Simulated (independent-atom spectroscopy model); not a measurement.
# X-ray reflectivity of VO₂ / InP

Model calculation of the specular X-ray reflectivity by Parratt recursion with Névot-Croce roughness and Henke factors; no beam divergence or background; θ is the grazing angle of incidence, not 2θ. Photon energy 17479.3 eV; layers from the top.

```csv
layer,density (g/cm³),thickness (nm),roughness of its top (nm)
VO₂,4.12,1.85,0.62
InP,4.81,substrate,0.29
```

(θ (°), log₁₀ R): (0.100, -0.02), (0.150, -0.78), (0.200, -1.68), (0.250, -2.22), (0.300, -2.65), (0.350, -3.02), (0.400, -3.36), (0.450, -3.66), (0.500, -3.95), (0.550, -4.23), (0.600, -4.48), (0.650, -4.73), (0.700, -4.95), (0.750, -5.17), (0.800, -5.36), (0.850, -5.55), (0.900, -5.74), (0.950, -5.92), (1.000, -6.11), (1.050, -6.30), (1.100, -6.51), (1.150, -6.72), (1.200, -6.95), (1.250, -7.19), (1.300, -7.46), (1.350, -7.74), (1.400, -8.04), (1.450, -8.35), (1.500, -8.65), (1.550, -8.89)

The reflectivity stays below one half from 0.15° on. Away from its ends the grid shows no minima deeper than 0.02 in log₁₀ R, and log₁₀ R is -8.9 at 1.55°.
